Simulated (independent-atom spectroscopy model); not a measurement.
## Angle-resolved photoemission from 0.37 nm CaF₂ on GaAs

Calculated: angle-resolved photoelectron peak ratio of a uniform film on a substrate, with effective attenuation lengths from TPP-2M inelastic mean free paths (nominal band gaps) corrected for elastic scattering by the single-scattering albedo, Dirac-Hartree-Slater cross sections, magic-angle geometry in the dipole approximation. Angles are from the surface normal. Film CaF₂ (3.1 g/cm³) on GaAs (5.32 g/cm³), photon energy 9251.7 eV, peaks Ca 1s (film) and As 2s (substrate).

Attenuation lengths: 10.8 nm for the film peak in the film, 15.2 nm for the substrate peak in the film and 11.0 nm in the substrate.

The ratio is R = R∞·[1 − exp(−d/(L_f cos θ))]/exp(−d/(L_s cos θ)), with L_f and L_s the first two lengths and R∞ = 2.809 the ratio of the bulk signals, which holds the third.

```tsv
emission angle (°)	film/substrate ratio
0	0.0973
10	0.0988
20	0.104
30	0.112
40	0.127
45	0.138
50	0.152
55	0.170
```
